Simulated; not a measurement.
## Computed properties of Si$_{2}$MoN$_{4}$

Si$_{2}$MoN$_{4}$:
```
CELL_PARAMETERS angstrom
      2.89201     0.00000     0.00000
     -1.44601     2.50456     0.00000
      0.00000     0.00000    20.66621
ATOMIC_POSITIONS crystal
  Mo 0.33333 0.66667 0.25000
  Mo 0.66667 0.33333 0.75000
  N  0.66667 0.33333 0.31015
  N  0.33333 0.66667 0.81015
  N  0.33333 0.66667 0.68985
  N  0.66667 0.33333 0.18985
  Si 0.66667 0.33333 0.39430
  Si 0.33333 0.66667 0.89430
  Si 0.33333 0.66667 0.60570
  Si 0.66667 0.33333 0.10570
  N  0.00000 0.00000 0.41893
  N  0.00000 0.00000 0.91893
  N  0.00000 0.00000 0.58107
  N  0.00000 0.00000 0.08107
```

Space group P6_3/mmc (No. 194); conventional cell a = 2.892 Å, b = 2.892 Å, c = 20.666 Å, α = 90.00°, β = 90.00°, γ = 120.00°.

Method: the unnamed program at the PBE+D3(BJ) level (PAW). Structure relaxed to zero pressure with the same functional. Other levels are named where they apply.

### Cell and energy

Volume per atom: 10.69 Å³
Density: 4.62 g/cm³
Formation energy from the elements (no fitted shifts): -0.97 eV/atom

### Electronic structure

- Band gap = 1.72 eV (indirect)
- Valence-band maximum = at Γ
- Conduction-band minimum = at H (2 equivalent valleys)
- Smallest direct gap on the standard path = 2.08 eV
- Hole effective mass = 1.2, 1.2, 1.3 mₑ (principal values)
- Hole effective mass with spin–orbit coupling = 1.2, 1.2, 1.3 mₑ (principal values)
- Gap with spin–orbit coupling = 1.72 eV

### Magnetism

- Magnetic order = non-magnetic (starting moments vanished)

The start of the workflow was typed in or built on a structure type; neither database checked (COD, Materials Project) lists it. Its standing as an ambient phase is unchecked. The PBE+D3(BJ) relaxation kept the symmetry of its start; its stability against distortions is not shown here. The workflow began spin-polarised and lost its moments. The references are the lowest solids computed at this level, not always the standard phases (solids in place of the gases). Spin–orbit coupling is left out wherever it is not named.

Potentials: the earlier of the program's two PAW sets.
